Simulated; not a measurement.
Bi2Te3, first-principles data

Bi₂Te₃:
```cif
data_Bi2Te3
_chemical_formula_sum 'Bi2 Te3'
_space_group_name_H-M_alt 'P 1'
_space_group_IT_number 1
_cell_length_a 4.35114
_cell_length_b 4.35114
_cell_length_c 10.56483
_cell_angle_alpha 90.000
_cell_angle_beta 90.000
_cell_angle_gamma 120.000
loop_
_space_group_symop_operation_xyz
  'x, y, z'
loop_
_atom_site_label
_atom_site_type_symbol
_atom_site_fract_x
_atom_site_fract_y
_atom_site_fract_z
_atom_site_occupancy
Bi1 Bi 0.33333 0.66667 0.19183 1
Bi2 Bi 0.66667 0.33333 0.80817 1
Te1 Te 0.00000 0.00000 0.00000 1
Te2 Te 0.33333 0.66667 0.64422 1
Te3 Te 0.66667 0.33333 0.35578 1
```

Space group P-3m1 (No. 164), La2O3 or Ni2Al3 type; conventional cell a = 4.3511 Å, b = 4.3511 Å, c = 10.5648 Å, α = 90.00°, β = 90.00°, γ = 120.00°.

Method: the unnamed program at the PBEsol level (PAW). The cell and atoms are relaxed at this level. Other levels are named where they apply.

### Cell and energy

```json
{
 "volume_per_atom": "34.64 Å³",
 "density": "7.68 g/cm³",
 "Formation energy from the elements (no fitted shifts)": "-0.21 eV/atom"
}
```

### Electronic structure

```json
{
  "band_gap": "0.47 eV (direct)",
  "valence_band_maximum": "at Γ",
  "conduction_band_minimum": "at Γ",
  "electron_effective_mass": "0.077, 0.077, 0.25 mₑ (principal values)",
  "hole_effective_mass": "0.16, 0.16, 0.23 mₑ (principal values)"
}
```

### Dielectric response

```json
{
 "Electronic dielectric constant ε∞ (DFPT)": "28.4 (xx = yy), 19.3 (zz)",
 "Born charges (a third of the trace)": "Bi +5.30, Te -4.59 to -3.00 e"
}
```

A made-up cell: these elements were put on the sites of a structure type; neither database checked (COD, Materials Project) lists it. It is not the phase usual at ambient conditions (space group No. 166). The PBEsol relaxation kept the symmetry of its start; its stability against distortions is not shown here. The references are the lowest solids computed at this level, not always the standard phases. Spin–orbit coupling is left out wherever it is not named.

Potentials: the earlier of the program's two PAW sets. The files were generated under PBE; for other functionals the program regenerates the frozen cores, and for LDA and PBEsol the local potential too.
